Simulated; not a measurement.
# Is this MgSI stable against decomposition?

Method: DFT PBE, scalar-relativistic, plane waves, PAW. Settings: cutoff 420 eV, Γ-centred meshes spaced at most about 0.3 Å⁻¹, and about 0.25 Å⁻¹ or finer for metals (2π included), Gaussian smearing. No spin polarisation.

Formation energies are uncorrected and refer to the elements' standard structures at the same level.

All energies are static (0 K, no zero-point motion). No dispersion correction is applied, so the spacing and binding between layers, chains or molecules are poorly described (MgSI P-6m2, MgI2 P-3m1). Spin–orbit coupling, which can matter for I, is left out. In MgSI P-6m2 an odd number of electrons in the primitive cell allows no gap without spin; a larger cell or a magnetic state could open one. The reference forms of I and S are held partly by dispersion forces, which this level lacks.

The competitors are the elements and 3 reference phases of this chemical system (from databases or known types: MgI2, MgS, MgS2), relaxed at the same level; other known phases may be missing.

The candidate was reached from: NdAlSi type (P-6m2).

```xyz
3
Lattice="4.2352 0.0000 0.0000 -2.1176 3.6678 0.0000 0.0000 0.0000 5.2665" Properties=species:S:1:pos:R:3 pbc="T T T"
Mg    0.0000    0.0000    2.6333
S     0.0000    2.4452    2.6333
I     2.1176    1.2226    0.0000
```

Task: Into what would it decompose?

Result: Its formation energy is -0.568 eV/atom. The lowest competing mixture at this composition is this:

```
phase      space group             source  share of atoms  ΔE_f (eV/atom)
    S                -            element          0.1667         -0.0011
 MgI2  P-3m1 (No. 164)  Materials Project          0.5000          -1.068
  MgS  Fm-3m (No. 225)      textbook type          0.3333          -1.444
```

The lowest database cell of S (-0.0011) lies slightly below the reference, hence the non-zero entry.

The mixture lies at -1.015 eV/atom, and the candidate lies 0.45 eV/atom above it. The candidate matches no cell in the subsets of the Crystallography Open Database and the Materials Project at hand. A phase this far over the hull is unlikely to be made.
